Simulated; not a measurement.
Be$_{2}$C:
```cif
data_C4Be8
_chemical_formula_sum 'Be8 C4'
_space_group_name_H-M_alt 'Fm-3m'
_space_group_IT_number 225
_space_group_name_Hall '-F 4 2 3'
_cell_length_a 4.30998
_cell_length_b 4.30998
_cell_length_c 4.30998
_cell_angle_alpha 90.000
_cell_angle_beta 90.000
_cell_angle_gamma 90.000
loop_
_atom_site_label
_atom_site_type_symbol
_atom_site_symmetry_multiplicity
_atom_site_Wyckoff_symbol
_atom_site_fract_x
_atom_site_fract_y
_atom_site_fract_z
_atom_site_occupancy
Be1 Be 8 c 0.25000 0.25000 0.25000 1
C1 C 4 a 0.00000 0.00000 0.00000 1
```
(The calculation used a cell of 3 atoms; values per cell refer to that cell.)

Relaxed with PBEsol.

Problem. Decompose the optical modes at the zone centre into irreducible representations, and say which are infrared and Raman allowed.

Solution. Point group m-3m: Γ_opt = T1u + T2g. Infrared: T1u. Raman: T2g.

Problem. Assign frequencies (DFPT, plane-wave PAW PBEsol; without the LO–TO term).

Solution. T1u 655, T2g 709 cm⁻¹.

Symmetry was held in the PBEsol relaxation.

Potentials: the earlier of the program's two PAW sets. The files were generated under PBE; for other functionals the program regenerates the frozen cores, and for LDA and PBEsol the local potential too.
